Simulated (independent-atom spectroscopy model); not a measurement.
Simulated: angle-resolved photoelectron peak ratio of a uniform film on a substrate, with effective attenuation lengths from TPP-2M inelastic mean free paths (nominal band gaps) corrected for elastic scattering by the single-scattering albedo, Dirac-Hartree-Slater cross sections, magic-angle geometry in the dipole approximation. Angles are from the surface normal. Film SiC (3.14 g/cm³) on GaAs (5.32 g/cm³), photon energy 1253.6 eV, peaks C 1s (film) and As 3p3/2 (substrate).

Attenuation lengths: 1.94 nm for the film peak in the film, 2.18 nm for the substrate peak in the film and 1.98 nm in the substrate.

**Question.** The model is R = R∞·[1 − exp(−d/(L_f cos θ))]/exp(−d/(L_s cos θ)), with L_f and L_s the lengths of the film and substrate peaks in the film, and R∞ = 0.8597 the ratio of the two bulk signals. How thick is the film?

| emission angle (°) | film/substrate ratio |
| --- | --- |
| 0 | 0.208 |
| 10 | 0.211 |
| 20 | 0.222 |
| 30 | 0.243 |
| 40 | 0.279 |
| 45 | 0.305 |
| 50 | 0.340 |
| 55 | 0.388 |

**Answer.** d = 0.43 nm. At normal emission 1 − exp(−d/L_f) = 0.199 and exp(−d/L_s) = 0.821, which gives R ≈ 0.208.
